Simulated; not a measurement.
Data sheet: TaW$_{3}$ (DFT)

TaW$_{3}$:
Space group Pm-3m (No. 221); a = b = c = 4.0422 Å, α = β = γ = 90.00°

```json
[
 {"atom": "W", "site": "3c", "symmetry": "4/mm.m", "x": "0.0000", "y": "0.5000", "z": "0.5000"},
 {"atom": "Ta", "site": "1a", "symmetry": "m-3m", "x": "0.0000", "y": "0.0000", "z": "0.0000"}
]
```

Space group Pm-3m (No. 221), Cu3Au type; conventional cell a = b = c = 4.0422 Å, α = β = γ = 90.00°.

Method: PBEsol (plane waves, PAW). Geometry: relaxed at this level of theory. Other levels are named where they apply.

### Cell and energy

```yaml
volume_per_atom: 16.51 Å³
density: 18.41 g/cm³
Formation energy from the elements (no fitted shifts): 0.47 eV/atom
```

### Electronic structure

```yaml
electronic_character: metallic (no gap)
Density of states at the Fermi level: 1.4 states/eV per atom (mean over ±0.08 eV)
Gap with spin–orbit coupling: none (metallic)
```

### Mechanics

```yaml
Bulk modulus (Birch–Murnaghan fit): 271 GPa
Pressure derivative B′: 3.9
Elastic constants (relaxed ions, GPa): C11 = 0.4, C12 = 408, C44 = -149
mechanical_stability: unstable (C has a negative eigenvalue)
```

### Phonons

```yaml
highest_zone_centre_frequency: 198 cm^-1
zone_centre_stability: no imaginary mode at Γ
```

A made-up cell: these elements were put on the sites of a structure type; neither database checked (COD, Materials Project) lists it. Whether it is the stable phase at ambient conditions was not checked. Symmetry was held in the PBEsol relaxation. No spin polarisation was allowed. As this level gives no gap, shear constants depend on the k-mesh and smearing (Fermi–Dirac, 0.1 eV here). As this level gives no gap, phonon frequencies hold no LO–TO term and depend on the k-mesh and smearing (Fermi–Dirac, 0.1 eV here). The references are the lowest solids computed at this level, not always the standard phases. Spin–orbit coupling is left out wherever it is not named.

Potentials: the earlier of the program's two PAW sets. The files were generated under PBE; for other functionals the program regenerates the frozen cores, and for LDA and PBEsol the local potential too.
